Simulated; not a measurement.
MoTe2:
```yaml
crystal:
  lattice:
    - [3.41122, 0.00000, 0.00000]
    - [0.00000, 6.31140, 0.00000]
    - [0.00000, 0.00000, 48.00000]
  atoms:
    - { symbol: Te, position: [0.00000, 0.94644, 0.39686] }
    - { symbol: Te, position: [0.50000, 0.45636, 0.38483] }
    - { symbol: Mo, position: [0.00000, 0.55929, 0.42614] }
    - { symbol: Te, position: [0.50000, 0.80927, 0.45873] }
    - { symbol: Te, position: [0.00000, 0.29744, 0.47112] }
    - { symbol: Mo, position: [0.50000, 0.19641, 0.42982] }
    - { symbol: Te, position: [0.50000, 0.19073, 0.54127] }
    - { symbol: Te, position: [0.00000, 0.70256, 0.52888] }
    - { symbol: Mo, position: [0.50000, 0.80359, 0.57018] }
    - { symbol: Te, position: [0.00000, 0.05356, 0.60314] }
    - { symbol: Te, position: [0.50000, 0.54364, 0.61517] }
    - { symbol: Mo, position: [0.00000, 0.44071, 0.57386] }
```
The layer is periodic in x and y and isolated along z.

Relaxed with PBE+D3(BJ).

### Question
All from the unnamed program at the PBE+D3(BJ) level (PAW), unless another level is named. Give the electronic character.

### Answer
metallic.

### Question
Predict the work function.

### Answer
4.43 eV.

Space group P2/m (bilayer, started shifted by a/2). The layer was typed in or built on a layer type; whether it exists free-standing was not checked. The cell was relaxed with PBE+D3(BJ) under the symmetry of its start; its stability against distortions is not shown here. The run is not spin-polarised. Spin–orbit coupling is left out wherever it is not named.

Potentials: the later of the program's two PAW sets.
